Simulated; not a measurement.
## BiF3-type AcAl3

Level of theory: DFT, PBEsol, scalar-relativistic, no spin polarisation; plane waves to 600 eV with PAW datasets, 8×8×8 k-mesh, Gaussian smearing of 0.05 eV. The datasets are the program's generated set soft_2.

```
Ac Al
1.0
     0.00000    3.56827    3.56827
     3.56827    0.00000    3.56827
     3.56827    3.56827    0.00000
Ac Al
1 3
Direct
  0.00000 0.00000 0.00000
  0.50000 0.50000 0.50000
  0.25000 0.25000 0.25000
  0.75000 0.75000 0.75000
```

The structure was built from a prototype; whether the compound forms in it isn't claimed.

The cell is relaxed to zero pressure at this level.

Path: Γ–X–U | K–Γ–L–W–X, with Γ = (0.000, 0.000, 0.000), X = (0.500, 0.000, 0.500), U = (0.625, 0.250, 0.625), K = (0.375, 0.375, 0.750), L = (0.500, 0.500, 0.500), W = (0.500, 0.250, 0.750) in reciprocal vectors of the calculation's cell.

Problem. Is it a metal or an insulator, and if it has a gap, where are the band edges on this path?

Solution. A metal: bands cross the Fermi level.

Levels between -6 and 6 eV from the Fermi level at the path's named points:
| point | below E_F (eV) | above E_F (eV) |
| --- | --- | --- |
| Γ | -2.57 -2.57 -2.57 -2.25 -0.44 -0.44 -0.44 | 0.26 0.26 0.46 4.86 4.86 4.86 5.34 5.34 5.34 |
| X | -5.12 -4.88 -1.99 -1.99 -0.56 | 1.14 1.14 2.03 3.04 3.23 3.62 3.75 3.75 4.40 5.27 5.27 5.51 5.51 |
| U and K | -5.88 -5.33 -4.94 -2.61 -2.25 | 0.04 1.13 1.24 2.38 2.44 2.56 3.69 3.84 4.25 4.52 5.26 5.51 |
| L | -5.87 -2.84 -2.84 -2.27 -0.05 | 0.34 0.34 1.05 1.05 3.18 4.61 4.61 5.40 5.59 5.59 5.76 |
| W | -5.76 -5.02 -5.02 -3.75 -0.76 -0.76 | 0.93 1.23 2.48 2.87 3.31 3.31 3.63 4.45 4.45 4.76 5.60 5.85 |

Scalar-relativistic only: spin–orbit splittings of the heavy atoms' levels are missing.

The PBEsol single point behind this (4 atoms in its input) took 10 s on 4 threads (processor not recorded). The program was a development build.
